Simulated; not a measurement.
MoP:
Space group P-6m2 (No. 187); a = 3.207 Å, b = 3.207 Å, c = 3.174 Å, α = 90.00°, β = 90.00°, γ = 120.00°

| atom | site | symmetry | x | y | z |
|---|---|---|---|---|---|
| Mo | 1a | -6m2 | 0.0000 | 0.0000 | 0.0000 |
| P | 1d | -6m2 | 0.3333 | 0.6667 | 0.5000 |

Relaxed with PBEsol.

Task: Decompose the optical modes at the zone centre into irreducible representations, and say which are infrared and Raman allowed.

Result: Point group -6m2: Γ_opt = A2'' + E'. Infrared: A2'', E'. Raman: E'.

Task: Assign frequencies (DFPT, DFT-PBEsol with PAW potentials).

Result: A2'' 408, E' 410 cm⁻¹.

Symmetry was held in the PBEsol relaxation. The run is not spin-polarised. As this level gives no gap, phonon frequencies hold no LO–TO term and depend on the k-mesh and smearing (Fermi–Dirac, 0.1 eV here).

Potentials: the earlier of the program's two PAW sets. The files were generated under PBE; for other functionals the program regenerates the frozen cores, and for LDA and PBEsol the local potential too.
